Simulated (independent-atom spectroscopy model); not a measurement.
# Rb₄Sn₂Au₇: ion backscattering

Material: Rb₄Sn₂Au₇, density 8.378 g/cm³ (from a cell in the Crystallography Open Database). Calculated for a thin film: kinematic factor at the mean atomic weight, Rutherford cross section in the laboratory frame with L'Ecuyer screening, area = atoms × cross section. Energy loss, isotope splitting and nuclear resonances are left out, resolution is ideal, and atoms about as light as the ion give no peak.

Conditions: 2 MeV ⁴He ions, scattering angle 150°.

```tsv
energy (keV)	assignment	relative intensity	kinematic factor	cross section (b/sr)
1679	Rb	12.6	0.8395	2.02
1763	Sn	11.5	0.8817	3.68
1854	Au	100.0	0.9270	9.13
```

Q: How do the shares of the listed intensity compare with the atomic fractions?

A: Au: 80.5 % of the intensity, 53.8 % of the atoms; Rb: 10.2 % of the intensity, 30.8 % of the atoms; Sn: 9.3 % of the intensity, 15.4 % of the atoms. The Rutherford cross section grows roughly as Z².
